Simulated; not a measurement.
Input and command of a plane-wave DFT calculation:

```yaml
crystal:
  lattice:
    - [5.7965999205, 0.0, 0.0]
    - [0.0, 5.7965999205, 0.0]
    - [0.0, 0.0, 5.7965999205]
  atoms:
    - { symbol: Mg, position: [0.5, 0.5, 0.5] }
    - { symbol: Mn, position: [0.0, 0.0, 0.0], spin: 3.28 }
    - { symbol: Cu, position: [0.0, 0.5, 0.0], spin: 0.5 }
    - { symbol: Cu, position: [0.0, 0.0, 0.5], spin: 0.5 }
    - { symbol: Cu, position: [0.5, 0.0, 0.0], spin: 0.5 }
    - { symbol: Se, position: [0.2317710874, 0.2317710874, 0.2317710874] }
    - { symbol: Se, position: [0.7682289126, 0.7682289126, 0.2317710874] }
    - { symbol: Se, position: [0.2317710874, 0.7682289126, 0.7682289126] }
    - { symbol: Se, position: [0.7682289126, 0.2317710874, 0.7682289126] }
basis:
  ecutwfc: 420
kpoints:
  mp_grid: { grid: [4, 4, 4] }
hamiltonian:
  xc: pbe
  dispersion: d3bj
scf:
  occupations: { method: gaussian, width: 0.1 }
  lower_state_search: "off"
output:
  forces: true
  stress: true
  eigenvalues: true
  populations: true
magnetization:
  spin_polarized: true
```

```bash
dft run input.yaml --threads 2 --pin off --max-ram 5120MiB --backend cpu --events-out ev --progress --plain --runs-dir out
```

Processor: Arm Neoverse V1, 2 threads, on a host shared with other jobs.

Estimate time, memory and problem size.

About 39 s on 2 threads of Arm Neoverse V1 (shared host), peak memory 0.65 GiB. It solves 91 bands at 10 k points (the mesh reduced by the symmetry that the task leaves, which can be less than the crystal's) with about 3791 plane waves, in 20 SCF iterations.
